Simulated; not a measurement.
K₂GeF₆:
```
K2GeF6
1.0
    5.61027     0.00000     0.00000
   -2.80514     4.85864     0.00000
    0.00000     0.00000     4.61367
K Ge F
2 1 6
Direct
  0.33333   0.66667   0.70092
  0.66667   0.33333   0.29908
  0.00000   0.00000   0.00000
  0.84613   0.15387   0.78050
  0.15387   0.84613   0.21950
  0.84613   0.69227   0.78050
  0.15387   0.30773   0.21950
  0.30773   0.15387   0.78050
  0.69227   0.84613   0.21950
```

Relaxed with r²SCAN (plane waves, PAW). Indices refer to the conventional cell of P-3m1, a = 5.610 Å, b = 5.610 Å, c = 4.614 Å, α = 90.00°, β = 90.00°, γ = 120.00°.

Simulate the powder diffraction pattern (neutron, λ = 1.5401 Å; lines above 1 %) up to 2θ = 90°.

Simulated powder pattern, neutron, λ = 1.5401 Å (kinematic, ideal powder, no thermal factors, coherent scattering alone; the 30 strongest lines at most, above 1 %, up to 2θ = 90°):

| 2θ (°) | d (Å) | I/Imax (%) | hkl |
|---|---|---|---|
| 18.24 | 4.859 | 36 | (1 0 -1 0) |
| 19.22 | 4.614 | 9.3 | (0001) |
| 26.61 | 3.346 | 24 | (0 1 -1 1)+(1 0 -1 1) |
| 31.87 | 2.805 | 1.6 | (1 1 -2 0) |
| 36.96 | 2.429 | 7.5 | (2 0 -2 0) |
| 37.48 | 2.397 | 1.6 | (1 1 -2 1) |
| 39.00 | 2.307 | 13 | (0002) |
| 41.98 | 2.150 | 100 | (0 2 -2 1)+(2 0 -2 1) |
| 43.37 | 2.084 | 4.2 | (0 1 -1 2)+(1 0 -1 2) |
| 51.21 | 1.782 | 8.6 | (1 1 -2 2) |
| 53.66 | 1.706 | 14 | (1 2 -3 1)+(2 1 -3 1) |
| 54.82 | 1.673 | 40 | (0 2 -2 2)+(2 0 -2 2) |
| 60.52 | 1.528 | 5.6 | (0 3 -3 1)+(3 0 -3 1) |
| 64.82 | 1.437 | 17 | (1 2 -3 2)+(2 1 -3 2) |
| 66.60 | 1.403 | 43 | (2 2 -4 0) |
| 69.64 | 1.349 | 15 | (1 1 -2 3) |
| 69.70 | 1.348 | 5.2 | (3 1 -4 0) |
| 70.04 | 1.342 | 5.2 | (2 2 -4 1) |
| 71.04 | 1.325 | 6.9 | (0 3 -3 2)+(3 0 -3 2) |
| 72.69 | 1.299 | 34 | (2 0 -2 3)+(0 2 -2 3) |
| 73.07 | 1.293 | 8.0 | (1 3 -4 1)+(3 1 -4 1) |
| 78.69 | 1.215 | 2.0 | (4 0 -4 0) |
| 79.96 | 1.198 | 23 | (2 2 -4 2) |
| 81.55 | 1.179 | 5.0 | (2 1 -3 3)+(1 2 -3 3) |
| 81.93 | 1.175 | 32 | (4 0 -4 1)+(0 4 -4 1) |
| 82.88 | 1.164 | 3.2 | (3 1 -4 2)+(1 3 -4 2) |
| 83.77 | 1.153 | 6.1 | (0004) |
| 86.66 | 1.122 | 9.0 | (1 0 -1 4)+(0 1 -1 4) |
| 87.34 | 1.115 | 14 | (3 0 -3 3)+(0 3 -3 3) |
| 87.39 | 1.115 | 14 | (3 2 -5 0) |

The first step of the workflow began from a Materials Project structure, measured or hypothetical; the Crystallography Open Database files this formula in space group No. 164, but the cells were not matched. Whether it is the stable phase at ambient conditions was not checked. The cell was relaxed with r²SCAN under the symmetry of its start; whether a distortion lowers the energy is not shown.

Potentials: the later of the program's two PAW sets.
